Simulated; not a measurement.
**Li2Ti3SnP6O24: a ladder of calculations**

Cell of run 1: a Materials Project structure (computed, not necessarily an observed phase).

Space group R3:H (No. 146); a = 8.6572, c = 21.3062 Å, γ = 120.00°.

| site | Wyckoff | site symmetry | x | y | z |
| --- | --- | --- | --- | --- | --- |
| Li1 | 3a | 3. | 0.0000 | 0.0000 | 0.9975 |
| Li2 | 3a | 3. | 0.0000 | 0.0000 | 0.5000 |
| Ti3 | 3a | 3. | 0.0000 | 0.0000 | 0.8582 |
| Ti4 | 3a | 3. | 0.0000 | 0.0000 | 0.6424 |
| Ti5 | 3a | 3. | 0.0000 | 0.0000 | 0.3579 |
| Sn | 3a | 3. | 0.0000 | 0.0000 | 0.1420 |
| P7 | 9b | 1 | 0.9606 | 0.3337 | 0.5844 |
| P10 | 9b | 1 | 0.6239 | 0.9545 | 0.4164 |
| O13 | 9b | 1 | 0.8130 | 0.9985 | 0.6911 |
| O15 | 9b | 1 | 0.1479 | 0.5026 | 0.5862 |
| O17 | 9b | 1 | 0.8624 | 0.3237 | 0.5234 |
| O18 | 9b | 1 | 0.9813 | 0.1666 | 0.5838 |
| O21 | 9b | 1 | 0.1903 | 0.1846 | 0.8094 |
| O23 | 9b | 1 | 0.6420 | 0.1419 | 0.4117 |
| O27 | 9b | 1 | 0.8115 | 0.9745 | 0.4185 |
| O33 | 9b | 1 | 0.9932 | 0.1834 | 0.3091 |

One atom of each set is listed; the run and its k-mesh use a cell of 36 atoms with edges of 8.68, 8.68, 8.68 Å.

All runs are DFT with the program (plane waves and PAW, scalar-relativistic unless spin–orbit coupling is named, Γ-centred meshes, Fermi–Dirac smearing where given) in this cell.

Run 1: PBE, atoms as given; 420 eV, 3×3×3 k-points, smearing 0.02 eV.
Run 2: r2SCAN, atoms as given; 500 eV, 3×3×3 k-points, smearing 0.02 eV.
Run 3: LDA, atoms as given; 420 eV, 3×3×3 k-points, smearing 0.02 eV.

Question: What does each run give, and what moves the gradients most?

Answer: 

| run | O13 V_zz (η) | O15 V_zz (η) | O21 V_zz (η) | O33 V_zz (η) |
| --- | --- | --- | --- | --- |
| 1 | 9.74 (0.06) | 9.65 (0.34) | 9.99 (0.05) | 9.92 (0.04) |
| 2 | 9.94 (0.06) | 9.84 (0.35) | 10.21 (0.05) | 10.14 (0.05) |
| 3 | 9.35 (0.05) | 9.34 (0.34) | 9.60 (0.05) | 9.53 (0.04) |

V_zz in 10²¹ V/m²; 4 of the 16 sets of like atoms are followed. Against run 1, the gradient tensors on these sites move by at most 0.23 in run 2 (O33), 0.40 in run 3 (O33).

Without spin–orbit coupling (the program notes it for Sn) the gradients can shift by some per cent, and by up to a factor of two, as the program warns. In runs 2, 3 the atoms aren't at the calculated equilibrium (largest force 0.45, 0.38 eV/Å). The cell isn't the equilibrium one in runs 2, 3 (calculated pressure -5, -8 GPa), and the entry's cell may itself be off.

Cost: 3 timed runs behind this (inputs of 36 atoms) took 1.9 to 4 min of wall time each, on one thread of Arm Neoverse V1. Launch command: `dft run input.yaml --threads 1 --pin off --max-ram 2560MiB --backend cpu --events-out ev --progress --plain --runs-dir out`. The hosts were shared with other jobs. The program was a development build.
